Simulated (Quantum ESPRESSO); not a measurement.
# Band energies of K$_{2}$SiF$_{6}$

```
K2SiF6
1.0
    0.00000     3.99091     3.99091
    3.99091     0.00000     3.99091
    3.99091     3.99091     0.00000
F Si K
6 1 2
Direct
  0.78708   0.21292   0.78708
  0.21292   0.78708   0.21292
  0.78708   0.21292   0.21292
  0.21292   0.78708   0.78708
  0.78708   0.78708   0.21292
  0.21292   0.21292   0.78708
  0.00000   0.00000   0.00000
  0.75000   0.75000   0.75000
  0.25000   0.25000   0.25000
```

LDA (pw.x of Quantum ESPRESSO, ONCV potentials, scalar-relativistic); path ΓXWKΓLUWLK,UX; energies in eV from the valence-band maximum.

| k (1/Å) | point | band 28 | band 29 | band 30 | band 31 | band 32 | band 33 | band 34 | band 35 |
|---|---|---|---|---|---|---|---|---|---|
| 0.00 | Γ | -0.70 | -0.70 | 0.00 | 0.00 | 0.00 | 7.44 | 10.20 | 10.20 |
| 0.20 |  | -0.73 | -0.73 | -0.04 | -0.04 | 0.00 | 7.70 | 10.32 | 10.36 |
| 0.39 |  | -0.78 | -0.78 | -0.14 | -0.14 | -0.01 | 8.39 | 10.61 | 10.64 |
| 0.59 |  | -0.83 | -0.83 | -0.24 | -0.24 | -0.01 | 9.32 | 10.65 | 10.91 |
| 0.79 | X | -0.85 | -0.85 | -0.29 | -0.29 | -0.02 | 10.13 | 10.28 | 11.04 |
| 0.79 | W | -0.96 | -0.87 | -0.29 | -0.14 | -0.14 | 10.52 | 10.72 | 10.72 |
| 1.07 | K | -0.96 | -0.82 | -0.26 | -0.23 | -0.08 | 10.40 | 10.46 | 10.58 |
| 1.40 |  | -0.88 | -0.76 | -0.15 | -0.14 | -0.10 | 8.88 | 10.69 | 10.97 |
| 1.57 |  | -0.78 | -0.73 | -0.09 | -0.08 | -0.04 | 8.14 | 10.52 | 10.64 |
| 1.73 |  | -0.72 | -0.71 | -0.03 | -0.02 | -0.01 | 7.63 | 10.29 | 10.31 |
| 1.90 | Γ | -0.70 | -0.70 | 0.00 | 0.00 | 0.00 | 7.44 | 10.20 | 10.20 |
| 2.07 |  | -0.71 | -0.71 | -0.02 | -0.02 | -0.01 | 7.63 | 10.31 | 10.31 |
| 2.24 |  | -0.73 | -0.73 | -0.08 | -0.08 | -0.05 | 8.16 | 10.60 | 10.60 |
| 2.58 | L | -0.76 | -0.76 | -0.16 | -0.16 | -0.10 | 9.67 | 9.72 | 11.32 |
| 2.82 |  | -0.86 | -0.79 | -0.20 | -0.17 | -0.12 | 9.94 | 9.95 | 11.12 |
| 3.06 | U | -0.96 | -0.82 | -0.26 | -0.23 | -0.08 | 10.40 | 10.46 | 10.58 |
| 3.06 | W | -0.96 | -0.87 | -0.29 | -0.14 | -0.14 | 10.52 | 10.72 | 10.72 |
| 3.20 |  | -0.93 | -0.85 | -0.27 | -0.15 | -0.14 | 10.30 | 10.38 | 10.88 |
| 3.34 |  | -0.86 | -0.80 | -0.22 | -0.15 | -0.13 | 10.01 | 10.02 | 11.07 |
| 3.62 | L | -0.76 | -0.76 | -0.16 | -0.16 | -0.10 | 9.67 | 9.72 | 11.32 |
| 3.74 |  | -0.80 | -0.77 | -0.17 | -0.16 | -0.11 | 9.74 | 9.78 | 11.26 |
| 3.86 |  | -0.86 | -0.79 | -0.20 | -0.17 | -0.12 | 9.94 | 9.95 | 11.12 |
| 3.98 |  | -0.92 | -0.81 | -0.23 | -0.20 | -0.10 | 10.18 | 10.23 | 10.88 |
| 4.10 | K | -0.96 | -0.82 | -0.26 | -0.23 | -0.08 | 10.40 | 10.46 | 10.58 |
| 4.10 | U | -0.96 | -0.82 | -0.26 | -0.23 | -0.08 | 10.40 | 10.46 | 10.58 |
| 4.38 | X | -0.85 | -0.85 | -0.29 | -0.29 | -0.02 | 10.13 | 10.28 | 11.04 |

The LDA gap is direct, 7.44 eV at Γ. Another valence extremum on the path lies within 0.02 eV, too close to call.

Geometry of the Materials Project entry, not relaxed at this level.
